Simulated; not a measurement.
Task: GaFe3 (Cu3Au type, Pm-3m) is relaxed with the unnamed program at the r²SCAN level (PAW). What lattice parameters of the conventional cell result?

Result: a = 3.641 Å.

These are the values of the symmetrised cell.

The workflow started from an entry of the Crystallography Open Database (COD). Whether it is the stable phase at ambient conditions was not checked. The cell was relaxed with r²SCAN under the symmetry of its start; its stability against distortions is not shown here. Spin order of the final state: ferromagnetic, the only order run, not a proven ground state. Other orbital occupations within this spin state were not tried.

Potentials: the later of the program's two PAW sets.
